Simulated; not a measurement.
**How far is this ZrTa2C2 from the hull?**

Computed with DFT PBE, scalar-relativistic, plane waves, PAW. Settings: cutoff 420 eV, Γ-centred meshes spaced at most about 0.3 Å⁻¹, and about 0.25 Å⁻¹ or finer for metals (2π included), Gaussian smearing. No spin polarisation.

Energies over the elements count from the elements' standard structures at the same level, with no fitted energy shifts.

These are static total energies at zero pressure. These runs have no spin–orbit coupling, which can matter for Ta. The reference form of C is held partly by dispersion forces, which this level lacks.

The competitors are the elements and 8 reference phases of this chemical system (from databases or known types: Ta2C, Ta3C2, Ta4C3, TaC, Zr10C9, Zr3Ta, ZrC, ZrTaC2), relaxed at the same level; other known phases may be missing.

The candidate was reached from: Tb2SeO2 type (P-3m1).

```
CELL_PARAMETERS angstrom
3.20764 0.00000 0.00000
-1.60382 2.77790 0.00000
0.00000 0.00000 7.70046
ATOMIC_POSITIONS crystal
Zr 0.00000 0.00000 0.00000
Ta 0.33333 0.66667 0.33345
Ta 0.66667 0.33333 0.66655
C 0.33333 0.66667 0.81116
C 0.66667 0.33333 0.18884
```

The lowest competing mixture at this composition:

| phase | space group | source | share of atoms | ΔE_f (eV/atom) |
| --- | --- | --- | --- | --- |
| Ta2C | P-3m1 (No. 164) | COD | 0.6000 | -0.617 |
| ZrC | Fm-3m (No. 225) | textbook type | 0.4000 | -0.858 |

Task: What are the hull's energy here, the candidate's formation energy and its margin?

Result: The hull lies at -0.713 eV/atom, the weighted sum of the last column. The candidate has -0.629 eV/atom, which is 84 meV/atom above it. The candidate matches no cell in the subsets of the Crystallography Open Database and the Materials Project at hand. It is metastable at best. Whether it is a true minimum wasn't tested by phonons.
